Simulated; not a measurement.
## Frozen-phonon scan for hypothetical B (bcc, W type)

Starting cell, hypothetical B (bcc, W type):

```xyz
2
Lattice="-2.3067 2.3067 2.3067 0.0000 0.0000 2.3067 0.0000 2.3067 0.0000" Properties=species:S:1:pos:R:3 pbc="T T T"
B      0.0000     0.0000     0.0000
B     -1.1533     1.1533     1.1533
```

A phonon eigenvector at H = (0.5, 0.5, 0.5) is frozen into this cell: atom i moves by Q times the vector below, so Q is the largest atomic displacement, in Å. The cell is held. It is one choice among 3 degenerate patterns. (q is in reciprocal vectors of the primitive cell; the cell shown is doubled to hold the pattern.)

```json
[
 {"atom": "B1", "x": "0.000", "y": "0.000", "z": "-1.000"},
 {"atom": "B2", "x": "0.000", "y": "0.000", "z": "1.000"}
]
```

Level of theory: PBE (plane waves to 420 eV, PAW, scalar-relativistic). k mesh 28×28×28 (Γ-centred), Fermi-Dirac smearing 0.05 eV. E stands for the smeared free energy. Compression counts positive. With partly filled bands, energies and forces of such displacements shift with the k mesh and the smearing. B was placed on the bcc prototype; in this space group it isn't among the measured cells at hand, so it is a hypothetical phase, unless it forms under other conditions; the measured ambient cells at hand have space group No. 166. B was relaxed with its symmetry unable to fall. ΔE is measured from the undisplaced structure.

```json
[
 {"Q (Å)": "-0.660", "ΔE (meV/cell)": "50", "−dE/dQ from forces (eV/Å)": "-1.359", "P (GPa)": "60.4"},
 {"Q (Å)": "-0.550", "ΔE (meV/cell)": "103", "−dE/dQ from forces (eV/Å)": "0.483", "P (GPa)": "64.5"},
 {"Q (Å)": "-0.440", "ΔE (meV/cell)": "-36", "−dE/dQ from forces (eV/Å)": "1.785", "P (GPa)": "53.4"},
 {"Q (Å)": "-0.330", "ΔE (meV/cell)": "-211", "−dE/dQ from forces (eV/Å)": "1.071", "P (GPa)": "33.8"},
 {"Q (Å)": "-0.220", "ΔE (meV/cell)": "-232", "−dE/dQ from forces (eV/Å)": "-0.727", "P (GPa)": "15.7"},
 {"Q (Å)": "-0.110", "ΔE (meV/cell)": "-89", "−dE/dQ from forces (eV/Å)": "-1.461", "P (GPa)": "4.2"},
 {"Q (Å)": "0.000", "ΔE (meV/cell)": "0", "−dE/dQ from forces (eV/Å)": "0.000", "P (GPa)": "-0.1"},
 {"Q (Å)": "0.110", "ΔE (meV/cell)": "-89", "−dE/dQ from forces (eV/Å)": "1.461", "P (GPa)": "4.2"},
 {"Q (Å)": "0.220", "ΔE (meV/cell)": "-232", "−dE/dQ from forces (eV/Å)": "0.727", "P (GPa)": "15.7"},
 {"Q (Å)": "0.330", "ΔE (meV/cell)": "-211", "−dE/dQ from forces (eV/Å)": "-1.071", "P (GPa)": "33.8"},
 {"Q (Å)": "0.440", "ΔE (meV/cell)": "-36", "−dE/dQ from forces (eV/Å)": "-1.785", "P (GPa)": "53.4"},
 {"Q (Å)": "0.550", "ΔE (meV/cell)": "103", "−dE/dQ from forces (eV/Å)": "-0.483", "P (GPa)": "64.5"},
 {"Q (Å)": "0.660", "ΔE (meV/cell)": "50", "−dE/dQ from forces (eV/Å)": "1.359", "P (GPa)": "60.4"}
]
```

Derived quantities:

```
Item                                                                                                     Result
-------------------------------------  ------------------------------------------------------------------------
Energy at Q = 0.660 Å                                                                               50 meV/cell
Space group of the distorted cell                                          P4/nmm (No. 129), lowered from Im-3m
Symmetry of the curve                                                             even: the same for both signs
Shape of the curve                     a double well: the undisplaced structure is a maximum between two minima
Position of the deepest minimum (fit)                                                          0.27 Å from zero
Depth of the well (fit)                                                           242 meV/cell, cell held fixed
```

(A displaced cell: forces are minus the slopes of the energy, force constants its curvatures, and phonons follow from these.)
